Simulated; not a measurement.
The end point of a relaxation of TiSi₂. Computed with PBEsol (plane waves to 420 eV, PAW, scalar-relativistic).

```cif
data_Si4Ti2
_chemical_formula_sum 'Si4 Ti2'
_space_group_name_H-M_alt 'P 1'
_space_group_IT_number 1
_cell_length_a 5.89838
_cell_length_b 4.87100
_cell_length_c 4.73220
_cell_angle_alpha 75.774
_cell_angle_beta 53.177
_cell_angle_gamma 51.049
loop_
_space_group_symop_operation_xyz
  'x, y, z'
loop_
_atom_site_label
_atom_site_type_symbol
_atom_site_fract_x
_atom_site_fract_y
_atom_site_fract_z
_atom_site_occupancy
Si1 Si 0.66372 0.33628 0.66372 1
Si2 Si 0.33628 0.66372 0.33628 1
Si3 Si 0.58628 0.91372 0.58628 1
Si4 Si 0.91372 0.58628 0.91372 1
Ti1 Ti 0.00000 0.00000 0.00000 1
Ti2 Ti 0.25000 0.25000 0.25000 1
```

Find the space group and the Wyckoff positions (tolerance 0.01 Å).

Space group Fddd, origin choice 1 (No. 70); a = 4.760 Å, b = 8.180 Å, c = 8.500 Å, α = 90.00°, β = 90.00°, γ = 90.00°

```tsv
atom	site	symmetry	x	y	z
Si	16f	.2.	0.0000	0.3363	0.0000
Ti	8a	222	0.0000	0.0000	0.0000
```

This is the AFLOW prototype A2B_oF24_70_e_a (C54, as in TiSi2).

Give the shortest distances between elements (the closest pairs, up to four, under 3.6 Å).

Si–Si 2.52 Å; Si–Ti 2.54 Å; Ti–Ti 3.18 Å.

```json
{
 "volume_per_atom": "13.79 Å³",
 "density": "4.18 g/cm³",
 "band_gap": "zero (metallic)",
 "Density of states at the Fermi level": "about 0.38 states/eV/atom (0.05 eV Fermi–Dirac broadening, 13×13×13 k-mesh)"
}
```

No spin polarisation in the result.

The run could not lose the symmetry of its start.
